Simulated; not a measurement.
The start is a relaxed VO2 cell deformed by the Cartesian strain tensor (xx, yy, zz, yz, xz, xy) = (-0.039, 0.017, 0.042, -0.031, 0.017, 0.042). The structure is fully relaxed (lattice and positions, P = 0) with PBEsol (plane waves to 420 eV, PAW, scalar-relativistic). The first steps use a coarse 5×5×8 k-mesh.

Starting cell:
```
CELL_PARAMETERS angstrom
      4.36041     0.19057     0.07487
      0.19057     4.61450    -0.14066
      0.04625    -0.08690     2.92082
ATOMIC_POSITIONS crystal
  V  0.00000 0.00000 0.00000
  V  0.50000 0.50000 0.50000
  O  0.29898 0.29898 0.00000
  O  0.79898 0.20102 0.50000
  O  0.20102 0.79898 0.50000
  O  0.70102 0.70102 0.00000
```
Spin-polarised start, with parallel moments on V.

Problem. Is the parent structure recovered?

Solution. It relaxes back to the parent, P4₂/mnm (No. 136).

Problem. What band gap does the relaxed structure have at this level?

Solution. No gap (metallic).

Final values are on a 10×10×17 k-mesh of the relaxed cell. Spin state reached: ferromagnetic (net 0.33 μB/atom), from parallel starting moments; other spin orders were not run from this start. No Hubbard U is applied.

The run could not lose the symmetry of its start: the end is stationary, and may be a saddle point rather than a minimum.

This is a high-temperature form of VO2; at low temperature it distorts.
